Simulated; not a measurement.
Candidates compared on computed values. An acoustic mirror alternates quarter-wave layers of high and low impedance; the larger the ratio, the fewer layers.

α-quartz SiO2 serves as the reference. Each row is paired with the reference. Frequency 5 GHz, 4 pairs, polycrystalline averages.

Computed with a plane-wave PAW program. density: r²SCAN, relaxed cell; longitudinal speed: r²SCAN, elastic tensor, Hill average.

Runs started from generated or typed cells of the structure named: NaCl; PbF2; hcp Re. Over 15 meV/atom above the lowest phase of their formula at hand: ZrO2 (17 meV/atom, r²SCAN). Spin–orbit coupling is left out unless named.

The figures follow from the printed values by these rules: Z = ρ v_l; layer = v_l/4f; ratio = larger Z over smaller Z; isolation ≈ 20 × 4 × log₁₀(ratio), up to a constant set by the substrate.

```
crystal                   density (g/cm³)  v_l (km/s)  impedance (MRayl)  quarter wave (nm)  impedance ratio  isolation (dB)
------------------------  ---------------  ----------  -----------------  -----------------  ---------------  --------------
RbAu (CsCl type)                     6.82        2.03              13.84                102            1.158               5
NaCl (rock salt)                     2.20        4.78              10.52                239            1.523              15
ZrO2 (Pca2₁)                         5.99        7.63              25.14                382            1.569              16
PbF2 (fluorite)                      7.84        3.75              29.40                188            1.835              21
hcp Re                              21.04        5.46             114.88                273            7.171              68
α-quartz SiO2, reference             2.64        6.07              16.02                304            1.000               0
Li2Se (anti-fluorite)                2.88        5.04              14.52                252            1.103               3
```

Task: A slip was made in one value of «impedance (MRayl)» and carried on. Locate it and redo the row.

Result: The row of ZrO2 shows 25.14. From its own inputs, Z = 5.99 × 7.63 = 45.70 MRayl. Carried on: impedance ratio: larger of 45.70/16.02 and its inverse = 2.853; isolation: 20 × 4 × log₁₀(2.853) = 36 dB. The other rows agree with the rules.

With the correction: Ranking by impedance ratio, highest first: hcp Re (7.171 ± 0.23), ZrO2 (2.853 ± 0.090), PbF2 (1.835 ± 0.058), NaCl (1.523 ± 0.048), RbAu (1.158 ± 0.037), Li2Se (1.103 ± 0.035). The ± follows from allowances picked for this note (density 1 %, longitudinal speed 3 %), carried to first order and added in quadrature, each row's own inputs moving alone; ≈ joins neighbours closer than their two ± added in quadrature.

Sputtered films are textured or amorphous and softer than these crystals; shear waves need a mirror of their own. Where several phases of a formula are at hand, those over 0.1 eV/atom above the lowest were not drawn (by r²SCAN where it compared them, else by the largest value; a layered or molecular lowest phase counts only with a dispersion term); other phases could lie lower still. Rows are a sample by related chemistry or structure, familiar materials first, kept where one row at least reaches a ratio of 2.5. Limits of the draw: impedance over 8 MRayl; for moduli and speeds, an anisotropy index under 2.5, no layered crystals; no unfamiliar magnets, and cubic perovskites only if shown or known to be stable. As a rule kept out of such tables: 4f compounds, open-shell compounds run without a Hubbard term, cells found unstable in the tests at hand, cells close to a higher symmetry, and runs set to a pressure or over 12 % in volume from the crystal's fullest run.
